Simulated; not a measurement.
Li₂ZrN₂:
```xyz
5
Lattice="3.2789 0.0000 0.0000 -1.6395 2.8396 0.0000 0.0000 0.0000 5.4279" Properties=species:S:1:pos:R:3 pbc="T T T"
Li     1.6395     0.9465     2.0854
Li     0.0000     1.8931     3.3425
Zr     0.0000     0.0000     0.0000
N      1.6395     0.9465     4.2174
N      0.0000     1.8931     1.2105
```

Relaxed with r²SCAN. Independent-particle spectrum: no excitons, no local fields, no scissors shift; 0.1 eV broadening; ε₁ of the summed bands alone.

Tabulate the dielectric function from the unnamed program at the r²SCAN level (PAW).



| E (eV) | ε₁ xx | ε₂ xx | ε₁ zz | ε₂ zz |
|---|---|---|---|---|
| 0.0 | 7.55 | 0.00 | 5.90 | 0.00 |
| 0.5 | 7.62 | 0.00 | 5.94 | 0.00 |
| 1.0 | 7.86 | 0.00 | 6.06 | 0.00 |
| 1.5 | 8.30 | 0.00 | 6.30 | 0.00 |
| 2.0 | 9.13 | 0.00 | 6.72 | 0.00 |
| 2.5 | 10.92 | 0.00 | 7.62 | 0.00 |
| 3.0 | 15.55 | 4.04 | 10.84 | 2.97 |
| 3.5 | 14.51 | 16.37 | 6.14 | 4.60 |
| 4.0 | -1.58 | 9.31 | 5.10 | 3.02 |
| 4.5 | 1.53 | 4.00 | 7.44 | 3.46 |
| 5.0 | 3.61 | 3.08 | 5.27 | 3.47 |
| 5.5 | 5.87 | 3.89 | 6.12 | 3.41 |
| 6.0 | 4.44 | 3.82 | 6.19 | 3.82 |
| 6.5 | 7.14 | 6.74 | 6.79 | 6.50 |
| 7.0 | 2.70 | 7.26 | 4.34 | 5.67 |
| 7.5 | 3.88 | 8.86 | 5.29 | 7.92 |
| 8.0 | 0.97 | 8.96 | 2.98 | 8.97 |
| 8.5 | -0.19 | 7.79 | 0.58 | 9.39 |
| 9.0 | -1.66 | 7.94 | -1.43 | 7.69 |
| 9.5 | -4.01 | 5.75 | -3.03 | 6.42 |
| 10.0 | -3.13 | 2.86 | -2.88 | 3.75 |
| 10.5 | -2.04 | 2.04 | -1.66 | 2.10 |
| 11.0 | -1.17 | 2.02 | -0.85 | 2.69 |
| 11.5 | -1.25 | 1.90 | -1.27 | 2.15 |
| 12.0 | -0.66 | 1.61 | -0.56 | 1.60 |

From ε at 3.1 eV (xx: 15.59 + 5.42i), find n, k, the normal reflectivity and the absorption coefficient.

n = 4.01, k = 0.676, R = 37 %, α = 2kE/ħc = 210000 cm⁻¹.

With all bands, ε∞ without local fields is 7.65 (xx = yy), 6.00 (zz).

Space group P-3m1. The first step of the workflow began from a Materials Project structure, measured or hypothetical; the Crystallography Open Database copy checked does not list it. Whether it is the stable phase at ambient conditions was not checked. The cell was relaxed with r²SCAN under the symmetry of its start; whether a distortion lowers the energy is not shown. No spin polarisation was allowed. Scalar-relativistic: spin–orbit coupling is off unless named, which matters more the heavier the elements.

Potentials: the later of the program's two PAW sets.
